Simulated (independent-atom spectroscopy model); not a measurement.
## Ion backscattering of SmTlW₂O₈

Material: SmTlW₂O₈, density 8.185 g/cm³ (from a DFT-relaxed cell). Simulated ion backscattering from a thin film (Rutherford cross sections with L'Ecuyer screening, mean atomic weights, no energy loss or resonances); ideal resolution, and atoms about as light as the ion give no peak.

Input settings:

```yaml
task: "rbs"
elements: ["Sm", "Tl", "W", "O"]
counts: [1, 1, 2, 8]
density: 8.185   # g/cm^3
ion: "H"
ion_energy: 0.1   # MeV
scattering_angle: 150   # deg
```

Conditions: 0.1 MeV ¹H ions, scattering angle 150°.

```
energy (keV)  assignment  relative intensity  kinematic factor  cross section (b/sr)
        79.0           O                 5.4            0.7903                  9.38
        97.5          Sm                36.4            0.9753                   503
        98.0           W               100.0            0.9798                   690
        98.2          Tl                58.5            0.9818                   808
```

Question: How do the shares of the listed intensity compare with the atomic fractions?

Answer: W: 49.9 % of the intensity, 16.7 % of the atoms; Tl: 29.2 % of the intensity, 8.3 % of the atoms; Sm: 18.2 % of the intensity, 8.3 % of the atoms; O: 2.7 % of the intensity, 66.7 % of the atoms. The Rutherford cross section grows roughly as Z².
